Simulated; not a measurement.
FGe2:
```
FGe2
1.0
    4.06178     0.00000     0.00000
   -2.03089     3.51761     0.00000
    0.00000     0.00000    41.00000
Ge F
4 2
Direct
  0.66667   0.33333   0.45242
  0.00000   0.00000   0.47013
  0.00000   0.00000   0.52987
  0.33333   0.66667   0.54758
  0.66667   0.33333   0.41009
  0.33333   0.66667   0.58991
```
The layer is periodic in x and y and isolated along z.

Relaxed with r²SCAN+D4.

Question: All from the unnamed program at the r²SCAN+D4 level (PAW), unless another level is named. Give the HSE06 gap on the r²SCAN+D4 cell.

Answer: 0.87 eV.

Question: Give the gap with spin–orbit coupling.

Answer: 0.37 eV.

Question: Next, the ionisation potential (Kohn–Sham)?

Answer: 7.23 eV.

Question: Next, the electron effective mass, in the valley at Γ?

Answer: 0.066 mₑ.

Space group P-3m1 (diamond (111) sheet of 2 bilayers). The layer was typed in or built on a layer type; whether it exists free-standing was not checked. The cell was relaxed with r²SCAN+D4 under the symmetry of its start; its stability against distortions is not shown here. Spin–orbit coupling is left out wherever it is not named.

Potentials: the later of the program's two PAW sets.
